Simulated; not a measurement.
Geometry optimisation: input, command and trajectory.

```yaml
crystal:
  lattice:
    - [3.6326229451, 0.0, 0.0]
    - [-1.8163114726, 3.1459437529, 0.0]
    - [0.0, 0.0, 3.9222672996]
  atoms:
    - { symbol: Sc, position: [0.0, 0.0, 0.0] }
    - { symbol: Pd, position: [0.3333333333, 0.6666666667, 0.5] }
    - { symbol: Pd, position: [0.6666666667, 0.3333333333, 0.5] }
basis:
  ecutwfc: 420
kpoints:
  mp_grid: { grid: [6, 6, 4] }
hamiltonian:
  xc: pbe
scf:
  occupations: { method: gaussian, width: 0.1 }
  lower_state_search: "off"
output:
  forces: true
  stress: true
  eigenvalues: true
relax:
  adjacent_minimum: "off"
  f_tol: 0.04
  max_steps: 70
  cell: { stress_tol: 0.4 }
```

```bash
dft run input.yaml --threads 1 --pin off --max-ram 2560MiB --backend cpu --events-out ev --progress --plain --runs-dir out
```

Method: DFT PBE, scalar-relativistic, plane waves, PAW.

Of 15 frames 10 are shown, positions in Å and forces in eV/Å; the SCF threshold varies from step to step. Steps run on the plane waves of an earlier cell, with a Pulay correction in the pressure. The basis is chosen afresh for the last frame, the zero of the energies, and at times for earlier ones too; energy and pressure step there, also at an unchanged geometry. Here that happened at step 8 (-51 meV/atom, 4.6 GPa); the frames before carry an error of that size. The mark taken_back stands on steps that the optimiser undid.

```xyz
3
Lattice="3.6326 0.0000 0.0000 -1.8163 3.1459 0.0000 0.0000 0.0000 3.9223" Properties=species:S:1:pos:R:3:forces:R:3 pbc="T T T" step=1 free_energy_over_end_meV_per_atom=1798.15 pressure_GPa=86.49
Sc    0.0000    0.0000    0.0000    0.0000    0.0000    0.0000
Pd    0.0000    2.0973    1.9611    0.0000    0.0000    0.0000
Pd    1.8163    1.0486    1.9611    0.0000    0.0000    0.0000
3
Lattice="3.9871 0.0000 0.0000 -1.9935 3.4529 0.0000 0.0000 0.0000 3.8979" Properties=species:S:1:pos:R:3:forces:R:3 pbc="T T T" step=3 free_energy_over_end_meV_per_atom=510.62 pressure_GPa=19.12
Sc    0.0000    0.0000    0.0000    0.0000    0.0000    0.0000
Pd    0.0000    2.3019    1.9489    0.0000    0.0000    0.0000
Pd    1.9935    1.1510    1.9489    0.0000    0.0000    0.0000
3
Lattice="4.1564 0.0000 0.0000 -2.0782 3.5996 0.0000 0.0000 0.0000 3.7063" Properties=species:S:1:pos:R:3:forces:R:3 pbc="T T T" step=4 free_energy_over_end_meV_per_atom=264.36 pressure_GPa=6.59
Sc    0.0000    0.0000    0.0000    0.0000    0.0000    0.0000
Pd    0.0000    2.3997    1.8532    0.0000    0.0000    0.0000
Pd    2.0782    1.1999    1.8532    0.0000    0.0000    0.0000
3
Lattice="4.3269 0.0000 0.0000 -2.1635 3.7472 0.0000 0.0000 0.0000 3.3239" Properties=species:S:1:pos:R:3:forces:R:3 pbc="T T T" step=6 free_energy_over_end_meV_per_atom=141.90 pressure_GPa=-0.02
Sc    0.0000    0.0000    0.0000    0.0000    0.0000    0.0000
Pd    0.0000    2.4982    1.6620    0.0000    0.0000    0.0000
Pd    2.1635    1.2491    1.6620    0.0000    0.0000    0.0000
3
Lattice="4.3417 0.0000 0.0000 -2.1708 3.7600 0.0000 0.0000 0.0000 3.2712" Properties=species:S:1:pos:R:3:forces:R:3 pbc="T T T" step=7 free_energy_over_end_meV_per_atom=140.63 pressure_GPa=0.03
Sc    0.0000    0.0000    0.0000    0.0000    0.0000    0.0000
Pd    0.0000    2.5067    1.6356    0.0000    0.0000    0.0000
Pd    2.1708    1.2533    1.6356    0.0000    0.0000    0.0000
3
Lattice="4.3901 0.0000 0.0000 -2.1950 3.8019 0.0000 0.0000 0.0000 3.2265" Properties=species:S:1:pos:R:3:forces:R:3 pbc="T T T" step=9 free_energy_over_end_meV_per_atom=77.68 pressure_GPa=2.39
Sc    0.0000    0.0000    0.0000    0.0000    0.0000    0.0000
Pd    0.0000    2.5346    1.6132    0.0000    0.0000    0.0000
Pd    2.1950    1.2673    1.6132    0.0000    0.0000    0.0000
3
Lattice="4.4843 0.0000 0.0000 -2.2422 3.8835 0.0000 0.0000 0.0000 3.0920" Properties=species:S:1:pos:R:3:forces:R:3 pbc="T T T" step=10 free_energy_over_end_meV_per_atom=50.63 pressure_GPa=-0.61
Sc    0.0000    0.0000    0.0000    0.0000    0.0000    0.0000
Pd    0.0000    2.5890    1.5460    0.0000    0.0000    0.0000
Pd    2.2422    1.2945    1.5460    0.0000    0.0000    0.0000
3
Lattice="4.6314 0.0000 0.0000 -2.3157 4.0109 0.0000 0.0000 0.0000 2.7347" Properties=species:S:1:pos:R:3:forces:R:3 pbc="T T T" step=12 free_energy_over_end_meV_per_atom=17.14 pressure_GPa=1.75 taken_back
Sc    0.0000    0.0000    0.0000    0.0000    0.0000    0.0000
Pd    0.0000    2.6740    1.3673    0.0000    0.0000    0.0000
Pd    2.3157    1.3370    1.3673    0.0000    0.0000    0.0000
3
Lattice="4.6006 0.0000 0.0000 -2.3003 3.9842 0.0000 0.0000 0.0000 2.8350" Properties=species:S:1:pos:R:3:forces:R:3 pbc="T T T" step=13 free_energy_over_end_meV_per_atom=0.40 pressure_GPa=-0.23
Sc    0.0000    0.0000    0.0000    0.0000    0.0000    0.0000
Pd    0.0000    2.6561    1.4175    0.0000    0.0000    0.0000
Pd    2.3003    1.3281    1.4175    0.0000    0.0000    0.0000
3
Lattice="4.5878 0.0000 0.0000 -2.2939 3.9731 0.0000 0.0000 0.0000 2.8527" Properties=species:S:1:pos:R:3:forces:R:3 pbc="T T T" step=15 free_energy_over_end_meV_per_atom=0.00 pressure_GPa=-0.03
Sc    0.0000    0.0000    0.0000    0.0000    0.0000    0.0000
Pd    0.0000    2.6488    1.4264    0.0000    0.0000    0.0000
Pd    2.2939    1.3244    1.4264    0.0000    0.0000    0.0000
```

The start puts this composition into another compound's structure type, which needn't suit it. At the end the space group is P6/mmm (tolerance 0.05 Å).

It took 15 s on 1 thread of Intel(R) Xeon(R) 6975P-C (Granite Rapids), on a shared host, peak memory 0.39 GiB.

The k mesh is coarse.